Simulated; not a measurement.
Na$_{2}$O:
```yaml
crystal:
  lattice:
    - [0.00000, 2.76130, 2.76130]
    - [2.76130, 0.00000, 2.76130]
    - [2.76130, 2.76130, 0.00000]
  atoms:
    - { symbol: Na, position: [0.25000, 0.25000, 0.25000] }
    - { symbol: Na, position: [0.75000, 0.75000, 0.75000] }
    - { symbol: O, position: [0.00000, 0.00000, 0.00000] }
```

Tensor components refer to the Cartesian frame of this cell.

Give the high-frequency dielectric tensor and the Born effective charge tensors of the independent atoms from DFPT, plane-wave PAW PBEsol.


ε∞:
```
3.24  0.00  0.00
0.00  3.24  0.00
0.00  0.00  3.24
```
Z* of atom 1 (Na), rows: field, columns: displacement, in e:
```
0.90  0.00  0.00
0.00  0.90  0.00
0.00  0.00  0.90
```
Z* of atom 3 (O), rows: field, columns: displacement, in e:
```
-1.81   0.00   0.00
 0.00  -1.81   0.00
 0.00   0.00  -1.81
```

Space group Fm-3m (anti-fluorite). The PBEsol relaxation kept the symmetry of its start.

Potentials: the later of the program's two PAW sets.
